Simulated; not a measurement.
An input:

Input:
```yaml
crystal:
  lattice:
    - [3.2299999765, 0.0, 0.0]
    - [-1.6149999883, 2.7972620339, 0.0]
    - [0.0, 0.0, 5.14539]
  atoms:
    - { symbol: Zr, position: [0.3333333333, 0.6666666667, 0.75] }
    - { symbol: Zr, position: [0.6666666667, 0.3333333333, 0.25] }
kpoints:
  mp_grid: { grid: [12, 12, 7] }
basis: { xc_grid: 2 }
hamiltonian:
  xc: pbe
  pseudopotentials: { paw: { folder: ./paw }, kind: paw }
scf:
  occupations: { method: gaussian, width: 0.1 }
relax:
  f_tol: 0.02
  max_steps: 150
  cell: {}
output: { eigenvalues: true }
```

Question: How many symmetry operations and irreducible k-points will the run report?

Answer: 24 operations, 76 of 1008 k-points.

Question: With a cutoff of 420 eV, how many plane waves at Γ?

Answer: 929.

It took about 14 core-seconds (a rough figure) on shared server cores.

Space group P6_3/mmc (hcp (Mg type)). The PBE relaxation kept the symmetry of its start. No spin polarisation was allowed.

Potentials: the earlier of the program's two PAW sets.

The program is a plane-wave DFT code.
